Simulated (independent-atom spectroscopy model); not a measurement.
Calculated: angle-resolved photoelectron peak ratio of a uniform film on a substrate, with effective attenuation lengths from TPP-2M inelastic mean free paths (nominal band gaps) corrected for elastic scattering by the single-scattering albedo, Dirac-Hartree-Slater cross sections, magic-angle geometry in the dipole approximation. Angles are from the surface normal. Film Co (8.03 g/cm³) on SiC (3.21 g/cm³), photon energy 1486.7 eV, peaks Co 2p3/2 (film) and C 1s (substrate).

Attenuation lengths: 0.953 nm for the film peak in the film, 1.50 nm for the substrate peak in the film and 2.32 nm in the substrate.

Task: The model is R = R∞·[1 − exp(−d/(L_f cos θ))]/exp(−d/(L_s cos θ)), with L_f and L_s the lengths of the film and substrate peaks in the film, and R∞ = 8.646 the ratio of the two bulk signals. How thick is the film?

```
emission angle (°)  film/substrate ratio
                 0                  6.26
                10                  6.36
                20                  6.71
                30                  7.37
                40                  8.49
                45                  9.34
                50                  10.5
                55                  12.1
```

Result: d = 0.62 nm. At normal emission 1 − exp(−d/L_f) = 0.478 and exp(−d/L_s) = 0.661, which gives R ≈ 6.26.
